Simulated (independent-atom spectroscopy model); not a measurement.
Model calculation of the refractive index n = 1 − δ + i β from Henke atomic scattering factors, independent atoms; the tables cover 30 eV to 30 keV.

The intended calculation: Hf₉Ni₁₁, density 11.953 g/cm³, photon energy 2293.2 eV.

Task: This was typed. What does the program do?

```yaml
formula: Hf9Ni11
density: -11.953   # g/cm3
photon_energy: 2293.2   # eV
```

Result: It refuses the input: density must be positive. The density has a minus sign. The sound input gives δ = 3.399e-04 and β = 1.355e-04.
